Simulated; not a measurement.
FrBr (CsCl-type structure)

Level of theory: DFT, PBEsol, scalar-relativistic, no spin polarisation; plane waves to 600 eV with PAW datasets, Γ-centred 8×8×8 mesh, 0.05 eV Gaussian smearing. The datasets are the program's generated set soft_2.

```xyz
2
Lattice="4.4354 0.0000 0.0000 0.0000 4.4354 0.0000 0.0000 0.0000 4.4354" Properties=species:S:1:pos:R:3 pbc="T T T"
Fr    0.0000    0.0000    0.0000
Br    2.2177    2.2177    2.2177
```

The start was a prototype's sites filled with these elements, not a measured cell.

At this volume the pressure is -1.0 GPa; it isn't quite the equilibrium of this level of theory.

The cell has space group Pm-3m (read at 0.01 Å). In it the stress is -1.03, -1.03, -1.03, 0.00, 0.00, 0.00 GPa and the largest force component 0.000 eV/Å. Each change below starts from this cell, without further relaxation. Stress is in GPa, positive in compression, in the order xx, yy, zz, yz, xz, xy; energies are counted from the cell above.

Problem. What happens when atom 2 (Br) is moved by 0.08 Å along z?

Solution. The energy changes by 1.5 meV per cell, and the force on it along the shift is -0.0385 eV/Å (−F/u = 0.48 eV/Å²). Stress: -1.00, -1.00, -1.01, 0.00, 0.00, 0.00.
```
atom  Fx (eV/Å)     Fy      Fz
 Fr1      0.000  0.000   0.039
 Br2      0.000  0.000  -0.039
```
In a harmonic crystal the energy would rise by −½F·u = ½ × 0.48 × 0.08² eV = 1.5 meV, which matches.

Problem. What stress follows from an engineering strain of -1 % in yz, atoms carried along?

Solution. -1.02, -1.02, -1.02, 0.04, 0.00, 0.00 GPa; the energy changes by 0.1 meV per cell.
The change of the stress over the strain gives a clamped-atom stiffness of about 4.5 GPa for this component.

For elements this heavy, spin–orbit coupling would shift levels and gaps; it isn't included here.

Run times: 3 timed runs behind this (PBEsol single point; inputs of 2 atoms) took 4.9 to 8.5 s of wall time each, on 4 threads (processor not recorded). The program was a development build.
